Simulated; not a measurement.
**RaS (CsCl-type structure)**

Computed with an electronic-structure code (plane waves, PAW, 600 eV cutoff): PBEsol, scalar-relativistic, no spin polarisation, Γ-centred 8×8×8 mesh, 0.05 eV Gaussian smearing; PAW files: the program's generated set soft_2.

```
CELL_PARAMETERS angstrom
3.87034 0.00000 0.00000
0.00000 3.87034 0.00000
0.00000 0.00000 3.87034
ATOMIC_POSITIONS crystal
Ra 0.00000 0.00000 0.00000
S 0.50000 0.50000 0.50000
```

This is a trial structure: the heavier alkaline earths' oxides and chalcogenides take the rock-salt structure.

Cell and atoms are those of this level's equilibrium.

Elastic constants come from the stress of slightly strained cells with relaxed atoms, in GPa, Voigt order xx, yy, zz, yz, xz, xy in the Cartesian frame of the vectors above.

```
117.3  13.3  13.3   0.0   0.0   0.0
 13.3 117.3  13.3   0.0   0.0   0.0
 13.3  13.3 117.3   0.0   0.0   0.0
  0.0   0.0   0.0  16.5   0.0   0.0
  0.0   0.0   0.0   0.0  16.5   0.0
  0.0   0.0   0.0   0.0   0.0  16.5
```

Question: Work out the Voigt, Reuss and Hill moduli.

Answer: Voigt: K = (C11 + C22 + C33 + 2(C12 + C13 + C23))/9 = 48 GPa, G = (C11 + C22 + C33 − C12 − C13 − C23 + 3(C44 + C55 + C66))/15 = 31 GPa. Reuss, from the compliances S = C⁻¹: K = 48 GPa, G = 23 GPa. Hill means: K = 48 GPa, G = 27 GPa.

Question: And Young's modulus, Poisson's ratio, Pugh's ratio and the anisotropy?

Answer: E = 9KG/(3K + G) = 68 GPa, ν = (3K − 2G)/(6K + 2G) = 0.27, K/G = 1.80 (over the 1.75 that Pugh's rule, made for metals, takes as the line between brittle and ductile), universal anisotropy index 5G_V/G_R + K_V/K_R − 6 = 1.8. The eigenvalues of C are 16.5, 16.5, 16.5, 104, 104, 144 GPa, all positive.

Question: What sound velocities and Debye temperature follow for a polycrystal?

Answer: With a density of 7.391 g/cm³ (mean mass 129.0 u, 28.99 Å³/atom), K = 48.0 and G = 26.66 GPa from the unrounded constants, v_l = √((K + 4G/3)/ρ) = 3360 m/s and v_t = √(G/ρ) = 1900 m/s. The mean [(1/v_l³ + 2/v_t³)/3]^(−1/3) is 2110 m/s, and θ_D = (ħ/k_B)(6π²/V)^(1/3) v_m ≈ 200 K, with V the volume an atom. This is the low-temperature, elastic estimate.

For a cubic crystal three numbers say it all: C11 = 117.3, C12 = 13.3, C44 = 16.5 GPa. K = (C11 + 2C12)/3 = 48.0 GPa. The two shear moduli are C44 and C′ = (C11 − C12)/2 = 52.0 GPa, so Zener's ratio C44/C′ is 0.32: the crystal is stiffest along ⟨100⟩ and softest along ⟨111⟩. The Cauchy pressure C12 − C44 is -3.2 GPa; pair forces would make it zero if every atom sat on a centre of inversion, as here.

The equation of state, an independent route, gives B0 = 48 GPa, against 48 GPa here.

 Scalar-relativistic only: spin–orbit splittings of the heavy atoms' levels are missing.

Wall-clock times with 2 atoms in the input, where recorded: PBEsol single point (5 runs), 1.2 to 3.4 s each; PBEsol elastic-constant run, 11 s. They ran on 4 threads (processor not recorded). The times give a sense of scale, and aren't a controlled comparison. The program was a development build.
